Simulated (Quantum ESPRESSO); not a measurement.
BaTiO$_{3}$, space group P4/mmm (No. 123):

```xyz
5
Lattice="4.0478 0.0000 0.0000 0.0000 4.0478 0.0000 0.0000 0.0000 3.9275" Properties=species:S:1:pos:R:3 pbc="T T T"
Ba     2.0239     2.0239     1.9638
Ti     0.0000     0.0000     0.0000
O      2.0239     0.0000     0.0000
O      0.0000     2.0239     0.0000
O      0.0000     0.0000     1.9638
```
The cell was made here from a computed Materials Project entry: strained by -2 % along the cube axis and by +1 % across it, atoms relaxed (PBE without dispersion, pw.x of a modified build of Quantum ESPRESSO, symmetry kept). The parent is BaTiO3 in Pm-3m. Stability against distortions was not tested. The run has no spin polarisation.

```csv
site,Wyckoff letter,site symmetry
Ba,d,4/mmm
Ti,a,4/mmm
O1,f,mmm
O2,b,4/mmm
```

Cores are frozen. Against all-electron runs on small test molecules, this scheme's |Vzz| missed by −2 to +6 % on O. Ba, Ti had no test against all-electron runs. Spin–orbit coupling is left out, a limit on Ba.

### Question
Where does symmetry force the field gradient to vanish or to be axial, and what does the PAW reconstruction of the field gradient on a scalar-relativistic PBE ground state (Quantum ESPRESSO, JTH datasets) give?

### Answer
```json
[
 {"site": "Ba", "by symmetry": "axial, η = 0 (an axis of order 3 or more)", "Vzz (a.u.)": "-0.028", "η_Q": "0.00"},
 {"site": "Ti", "by symmetry": "axial, η = 0 (an axis of order 3 or more)", "Vzz (a.u.)": "-0.305", "η_Q": "0.00"},
 {"site": "O1", "by symmetry": "η is free", "Vzz (a.u.)": "0.306", "η_Q": "0.33"},
 {"site": "O2", "by symmetry": "axial, η = 0 (an axis of order 3 or more)", "Vzz (a.u.)": "0.162", "η_Q": "0.00"}
]
```
